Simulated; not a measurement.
Sr₂TeO as one 4-atom ordering (R-3m) on the rocksalt lattice, relaxed with r2SCAN, was run in a plane-wave code under altered settings. All numbers are computed, without spin polarisation but where a row says otherwise.

```yaml
crystal:
  lattice:
    - [2.06883, 1.19444, 7.03545]
    - [-2.06883, 1.19444, 7.03545]
    - [0.00000, -2.38888, 7.03545]
  atoms:
    - { symbol: O, position: [0.00000, 0.00000, 0.00000] }
    - { symbol: Te, position: [0.50000, 0.50000, 0.50000] }
    - { symbol: Sr, position: [0.26816, 0.26816, 0.26816] }
    - { symbol: Sr, position: [0.73184, 0.73184, 0.73184] }
```

The base run's other keys:
```yaml
kpoints:
  mp_grid: { grid: [6, 6, 6] }
hamiltonian:
  xc: pbe
scf:
  occupations: { method: fixed }
  n_extra_bands: 5
```

It takes 7 iterations with 2003 plane waves at 420 eV and 32 k points, and leaves a mean stress of +0.65 GPa. The gap over this mesh is 1.081 eV. It ran on 4 threads of Arm Neoverse N1, with other jobs on the host.

Outcomes, with energy and stress as changes against the base:
```tsv
setting	outcome	ΔF (meV/atom)	Δ mean stress (GPa)	gap on the mesh (eV)	iterations	wall time
scf.convergence.dr2_threshold: 1e-12	converged	0.0	0.00	1.081	11	3 s
basis.xc_grid: 1	converged	0.0	0.00	1.081	7	2.3 s
scf.mixing.ndim: 1	converged	0.0	0.00	1.081	19	3.8 s
scf.occupations: methfessel_paxton 0.05	converged	0.0	0.00	1.081	7	2.5 s
hamiltonian.dispersion: d4	converged	-225	-1.43	1.081	7	2.4 s
scf.occupations: fermi_dirac 0.001	converged	0.0	0.00	1.081	7	2.5 s
hamiltonian.dispersion: d3bj	converged	-300	-1.89	1.081	7	2.3 s
scf.mixing.beta: 1.0	converged	0.0	0.00	1.081	7	2.4 s
scf.occupations: cold 0.5 (narrowed to 0.15 eV by the program)	converged	0.0	0.00	1.081	13	4.2 s
scf.occupations: gaussian 0.2	converged	0.0	0.00	1.081	7	2.4 s
basis.xc_grid: 3	converged	0.0	0.00	1.081	7	2.4 s
scf.occupations: fermi_dirac 0.05	converged	0.0	0.00	1.081	7	2.4 s
scf.occupations: methfessel_paxton 0.5	converged	+0.8	+0.01	1.069	7	2.4 s
basis.ecutrho_ratio: 2	converged, warned	-1.5	+0.11	1.082	7	3.5 s
```
A dash marks a value that wasn't obtained or can't be compared. Stress is positive in compression. The base took 3.2 s.

- hamiltonian.dispersion: d4. The free energy moves by -225 meV an atom, the mean stress by -1.43 GPa and the gap on the mesh by 0.000 eV (to 1.081). D4, pair terms with charge-dependent coefficients and a three-body term, adds to energy, forces and stress after the SCF and leaves the bands alone.
- hamiltonian.dispersion: d3bj. The free energy moves by -300 meV an atom, the mean stress by -1.89 GPa and the gap on the mesh by 0.000 eV (to 1.081). A pairwise correction adds to energy, forces and stress after the SCF and leaves the bands alone.
- scf.occupations: methfessel_paxton 0.5. The free energy moves by +0.8 meV an atom, the mean stress by +0.01 GPa and the gap on the mesh by -0.012 eV (to 1.069). The term −TS is +4.3 meV an atom, of a sign that arises since this scheme's broadening is partly negative. The width begins to be felt.
- basis.ecutrho_ratio: 2. The free energy moves by -1.5 meV an atom, the mean stress by +0.11 GPa and the gap on the mesh by +0.001 eV (to 1.082). A density grid this coarse aliases the density, so the change is an error. Warned: cutoff below recommended.

Within 1 meV an atom, 0.1 GPa and 0.005 eV of the base stay: scf.convergence.dr2_threshold: 1e-12; basis.xc_grid: 1; scf.mixing.ndim: 1; scf.occupations: methfessel_paxton 0.05; scf.occupations: fermi_dirac 0.001; scf.mixing.beta: 1.0; scf.occupations: cold 0.5; scf.occupations: gaussian 0.2; basis.xc_grid: 3; scf.occupations: fermi_dirac 0.05.

Spin-orbit coupling is left out, which matters wherever the heavy atoms make up the band edges.
